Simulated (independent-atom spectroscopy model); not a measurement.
Na₂ScInSi₄O₁₂: electron backscattering and penetration

Material: Na₂ScInSi₄O₁₂, density 3.546 g/cm³ (from a DFT-relaxed cell). Monte Carlo simulation with 6000 electron tracks, free-atom Dirac elastic cross sections and the Joy-Luo stopping power; no straggling, secondaries or channelling.

Input settings:

```yaml
task: "sem"
elements: ["Na", "Sc", "In", "Si", "O"]
counts: [2, 1, 1, 4, 12]
density: 3.546   # g/cm^3
beam_energy: [15, 20, 50]   # keV
tilt: 0   # deg
```

Beam tilt 0° from the normal.

| beam (keV) | backscatter coefficient | mean exit energy / beam energy | depth holding 99 % of tracks (nm) | median deposition depth (nm) | radius holding 90 % of exits (nm) |
| --- | --- | --- | --- | --- | --- |
| 15 | 0.19 | 0.64 | 1500 | 550 | 890 |
| 20 | 0.19 | 0.64 | 2500 | 890 | 1500 |
| 50 | 0.19 | 0.63 | 12000 | 4200 | 7300 |

Run: 2.2 s of CPU time on 1 thread of Intel(R) Xeon(R) Processor @ 2.60GHz (shared host), peak memory 0.87 GiB.
